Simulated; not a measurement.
A starting guess for ReC:

```
CELL_PARAMETERS angstrom
      4.07890     0.00000     0.00000
      0.00000     4.07890     0.00000
      0.00000     0.00000     4.07890
ATOMIC_POSITIONS crystal
  Re 0.00000 0.50000 0.50000
  Re 0.50000 0.00000 0.50000
  Re 0.50000 0.50000 0.00000
  C  0.50000 0.00000 0.00000
  C  0.00000 0.50000 0.00000
  C  0.00000 0.00000 0.50000
```

**Question.** What pressure does DFT-PBE with PAW potentials find here?

**Answer.** 12.5 GPa.

**Question.** Cell and atoms are relaxed under the start's symmetry. What changes?

**Answer.** The volume grows by 3.5 % and the energy changes by -15 meV/atom; space group Pm-3m. Structure at the end of this first relaxation, on a coarse k-mesh:
```
CELL_PARAMETERS angstrom
      4.12586     0.00000     0.00000
      0.00000     4.12586     0.00000
      0.00000     0.00000     4.12586
ATOMIC_POSITIONS crystal
  Re 0.00000 0.50000 0.50000
  Re 0.50000 0.00000 0.50000
  Re 0.50000 0.50000 0.00000
  C  0.50000 0.00000 0.00000
  C  0.00000 0.50000 0.00000
  C  0.00000 0.00000 0.50000
```

The start of the workflow was typed in or built on a structure type; neither database checked (COD, Materials Project) lists it. Whether it is the stable phase at ambient conditions was not checked. The cell was relaxed with PBE under the symmetry of its start; whether a distortion lowers the energy is not shown. No spin polarisation was allowed. Its formation energy is positive at this level, so the cell may be metastable or incomplete. Scalar-relativistic: spin–orbit coupling is off unless named, which matters more the heavier the elements.

Potentials: the earlier of the program's two PAW sets.
